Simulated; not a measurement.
## Data sheet: SiB2Mo5 (DFT)

SiB2Mo5:
```yaml
crystal:
  lattice:
    - [-3.01084, 3.01084, 5.54656]
    - [3.01084, -3.01084, 5.54656]
    - [3.01084, 3.01084, -5.54656]
  atoms:
    - { symbol: Si, position: [0.75000, 0.75000, 0.00000] }
    - { symbol: Si, position: [0.25000, 0.25000, 0.00000] }
    - { symbol: B, position: [0.37994, 0.87994, 0.25988] }
    - { symbol: B, position: [0.62006, 0.12006, 0.74012] }
    - { symbol: B, position: [0.87994, 0.62006, 0.50000] }
    - { symbol: B, position: [0.12006, 0.37994, 0.50000] }
    - { symbol: Mo, position: [0.00000, 0.00000, 0.00000] }
    - { symbol: Mo, position: [0.50000, 0.50000, 0.00000] }
    - { symbol: Mo, position: [0.80384, 0.97404, 0.50000] }
    - { symbol: Mo, position: [0.19616, 0.02596, 0.50000] }
    - { symbol: Mo, position: [0.97404, 0.47404, 0.17021] }
    - { symbol: Mo, position: [0.02596, 0.52596, 0.82979] }
    - { symbol: Mo, position: [0.47404, 0.30384, 0.50000] }
    - { symbol: Mo, position: [0.52596, 0.69616, 0.50000] }
    - { symbol: Mo, position: [0.30384, 0.80384, 0.82979] }
    - { symbol: Mo, position: [0.69616, 0.19616, 0.17021] }
```

Space group I4/mcm (No. 140); conventional cell a = 6.022 Å, b = 6.022 Å, c = 11.093 Å, α = 90.00°, β = 90.00°, γ = 90.00°.

Method: r²SCAN in a plane-wave PAW code. Structure relaxed to zero pressure with the same functional. Other levels are named where they apply.

**Cell and energy**

```
Quantity                                                       Value
-----------------------------------------------------  -------------
Volume per atom                                             12.57 Å³
Density                                                   8.74 g/cm³
Formation energy from the elements (no fitted shifts)  -0.43 eV/atom
```

**Electronic structure**

```
Item                                                                         Value
------------------------------------  --------------------------------------------
Electronic character                                             metallic (no gap)
Density of states at the Fermi level  0.57 states/eV per atom (mean over ±0.08 eV)
Gap with spin–orbit coupling                                       none (metallic)
```

**Mechanics**

```
Property                             Result
----------------------------------  -------
Bulk modulus (Birch–Murnaghan fit)  281 GPa
Pressure derivative B′                  4.5
```

**Charges**

```
Item                                            Value
-------------  --------------------------------------
Bader charges  Si -0.79, B -0.95, Mo +0.53 to +0.57 e
```

The workflow started from a Materials Project entry (that database holds measured and hypothetical structures alike); the Crystallography Open Database files this formula in space group No. 140, but the cells were not matched. Its standing as an ambient phase is unchecked. The cell was relaxed with r²SCAN under the symmetry of its start; its stability against distortions is not shown here. The run is not spin-polarised. The references are the lowest solids computed at this level, not always the standard phases. Spin–orbit coupling is left out wherever it is not named.

Potentials: the later of the program's two PAW sets.
